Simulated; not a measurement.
Q: TiO2 in space group Pbca (No. 61; Ti on 8c, O on 8c, O on 8c) is relaxed with PBEsol (plane waves, PAW). What lattice parameters of the conventional cell result?

A: a = 5.119 Å, b = 9.170 Å, c = 5.440 Å.

Q: Give the free coordinates with the occupied sites.

A: In one choice of origin and axes:

```tsv
atom	site	symmetry	x	y	z
Ti	8c	1	0.1380	0.3711	0.4048
O	8c	1	0.4647	0.2700	0.3907
O	8c	1	0.3158	0.4897	0.1485
```

Q: Is it a metal or does it have a gap at this level?

A: A gap of 2.35 eV, direct.

The cell was relaxed with PBEsol under the symmetry of its start. The run is not spin-polarised.

Potentials: the earlier of the program's two PAW sets. The files were generated under PBE; for other functionals the program regenerates the frozen cores, and for LDA and PBEsol the local potential too.
